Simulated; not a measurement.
Data:

SiRu:
```xyz
2
Lattice="2.9140 0.0000 0.0000 0.0000 2.9140 0.0000 0.0000 0.0000 2.9140" Properties=species:S:1:pos:R:3 pbc="T T T"
Si     1.4570     1.4570     1.4570
Ru     0.0000     0.0000     0.0000
```

This is the r²SCAN-relaxed structure.

Task: All from the unnamed program at the r²SCAN level (PAW), unless another level is named. Give the electronic character.

Result: metallic (no gap).

Task: What about the density of states at the Fermi level?

Result: 0.10 states/eV per atom (mean over ±0.08 eV).

Task: Give the formation energy from the elements (no fitted shifts).

Result: -0.65 eV/atom.

Space group Pm-3m (CsCl type). The workflow started from a Materials Project entry (that database holds measured and hypothetical structures alike); the Crystallography Open Database copy checked does not list it. Its standing as an ambient phase is unchecked. The r²SCAN relaxation kept the symmetry of its start; whether a distortion lowers the energy is not shown. No spin polarisation was allowed. The references are the lowest solids computed at this level, not always the standard phases. Spin–orbit coupling is left out wherever it is not named.

Potentials: the earlier of the program's two PAW sets.
